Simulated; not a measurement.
Crystals of one structure type (fcc (Cu type)), relaxed and computed with an electronic-structure code at the PBE level (PAW).

```json
[
 {"crystal": "Al", "a (Å)": "4.040", "B₀ by P(V) fit (GPa)": "77.8", "G_Hill (GPa)": "32.7", "Θ_D (K)": "454", "K_Hill (GPa)": "78.0", "spin order and moments (μB)": "not spin-polarised"},
 {"crystal": "Ni", "a (Å)": "3.519", "B₀ by P(V) fit (GPa)": "200", "G_Hill (GPa)": "95.6", "Θ_D (K)": "490", "K_Hill (GPa)": "199", "spin order and moments (μB)": "ferromagnetic; net 0.64 per atom; largest site about 0.7"},
 {"crystal": "Cu", "a (Å)": "3.629", "B₀ by P(V) fit (GPa)": "141", "G_Hill (GPa)": "51.2", "Θ_D (K)": "352", "K_Hill (GPa)": "142", "spin order and moments (μB)": "not spin-polarised"},
 {"crystal": "Sr", "a (Å)": "6.027", "B₀ by P(V) fit (GPa)": "11.6", "G_Hill (GPa)": "6.2", "Θ_D (K)": "133", "K_Hill (GPa)": "12.0", "spin order and moments (μB)": "not spin-polarised"},
 {"crystal": "Pd", "a (Å)": "3.942", "B₀ by P(V) fit (GPa)": "168", "G_Hill (GPa)": "49.0", "Θ_D (K)": "278", "K_Hill (GPa)": "169", "spin order and moments (μB)": "not spin-polarised"},
 {"crystal": "Ir", "a (Å)": "3.871", "B₀ by P(V) fit (GPa)": "347", "G_Hill (GPa)": "221", "Θ_D (K)": "429", "K_Hill (GPa)": "348", "spin order and moments (μB)": "not spin-polarised"},
 {"crystal": "Pt", "a (Å)": "?", "B₀ by P(V) fit (GPa)": "?", "G_Hill (GPa)": "?", "Θ_D (K)": "?", "K_Hill (GPa)": "?", "spin order and moments (μB)": "not spin-polarised"},
 {"crystal": "Pb", "a (Å)": "5.041", "B₀ by P(V) fit (GPa)": "39.6", "G_Hill (GPa)": "10.8", "Θ_D (K)": "106", "K_Hill (GPa)": "39.4", "spin order and moments (μB)": "not spin-polarised"}
]
```

Question: What belongs in the gaps?

Answer: 
- Pt, a (Å): 3.970
- Pt, B₀ by P(V) fit (GPa): 248
- Pt, G_Hill (GPa): 60.9
- Pt, Θ_D (K): 231
- Pt, K_Hill (GPa): 248

Spin orders computed, not proven ground states: Ni, fcc (Cu type) ferromagnetic. All cells were relaxed under the symmetry of their starts (and spin orders); stability against distortions was not tested throughout. Rows with no word on spin ran without spin polarisation. Scalar-relativistic: spin–orbit coupling is off unless named, which matters more the heavier the elements.

Potentials: the later of the program's two PAW sets.
